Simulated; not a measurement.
An input (plane waves, PAW) for At (hcp) that has something wrong with it:

```yaml
crystal:
  lattice:
    - [3.51839283797, 1.077350070808e-10, 0.0]
    - [-1.759196419079, 3.047017578122, 0.0]
    - [0.0, 0.0, 8.4631756096]
  atoms:
    - { symbol: At, position: [0.3333333333333, 0.6666666666667, 0.75], spin: 2.0 }
    - { symbol: At, position: [0.6666666666667, 0.3333333333333, 0.25] }
basis:
  ecutwfc: 600
  ecutrho_ratio: 5
kpoints:
  mp_grid: { grid: [14, 14, 6] }
hamiltonian:
  xc: r2scan
scf:
  occupations: { method: gaussian, width: 0.05 }
  max_iter: 80
output:
  forces: true
  stress: true
```

Launched as:
```sh
dft run input.yaml --threads 2 --pin off --max-ram 3072MiB --backend cpu --events-out ev --progress --plain --runs-dir out
```

**Question.** What is wrong with it?

**Answer.** A moment without spin polarisation. Against the sound input: crystal.atoms[0].spin: 2.0 (the cap on iterations is only a precaution).

What the program printed:

```
Error: inconsistent input (magnetization.spin_polarized): false but per-atom `spin:`, `per_species`, `initial_magnetization`, `magnetic_field`, or `spin_locking` is set
```

The input was refused before any iteration. Run time: 0.04 s on 2 threads of Arm Neoverse N1, with other jobs on the host, peak memory 0.03 GiB. The run before the change (r²SCAN, 600 eV, 14×14×6 mesh) gave:

| run | P (GPa) | gap on the mesh (eV) | cell moment (μB) | largest force component (eV/Å) |
| --- | --- | --- | --- | --- |
| sound | 0.0 | metal | – | 0.000 |

Of that run: The cutoff lies a little under the one recommended for one of the datasets.
